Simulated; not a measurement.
CdTe:
```
CdTe
1.0
    2.16496     1.24994     3.53464
   -2.16496     1.24994     3.53464
    0.00000    -2.49988     3.53464
Cd Te
1 1
Direct
  0.50000   0.50000   0.50000
  0.00000   0.00000   0.00000
```

Relaxed with PBE. Special points in fractions of this cell's reciprocal vectors: Γ (0.000, 0.000, 0.000); T (0.500, 0.500, 0.500); H2 (0.750, 0.250, 0.500); H0 (0.500, -0.250, 0.250); L (0.500, 0.000, 0.000); S0 (0.375, -0.375, 0.000); S2 (0.625, 0.000, 0.375); F (0.500, 0.000, 0.500).

Q: List the band energies nearest the Fermi level at these points for plane-wave PAW PBE.

A: In eV from the Fermi level; about four levels below and three above (degenerate sets whole), none deeper than 8.9 eV; points with the same levels are listed once.

| k | below | above |
|---|---|---|
| Γ | -8.19 -8.19 -8.19 -0.42 -0.42 -0.42 | 0.34 7.20 7.20 7.20 |
| T | -8.26 -8.11 -8.11 -5.05 | 0.00 0.00 2.77 |
| H2 | -7.58 -3.31 -3.11 -3.11 | 2.36 4.77 6.70 6.70 |
| S0 | -7.64 -3.75 -3.51 -1.39 | 0.77 5.54 6.94 |
| F | -3.99 -1.99 -1.99 -1.22 | 4.34 9.13 9.13 |

Space group Fm-3m (rock salt). This is a known high-pressure phase of the composition, computed here at zero pressure and temperature. Symmetry was held in the PBE relaxation; of distortions, only those at the zone centre were tested. Point labels and valley counts follow the cell and symmetry of the run, lower than the named group. Spin–orbit coupling is left out wherever it is not named.

Potentials: the later of the program's two PAW sets.
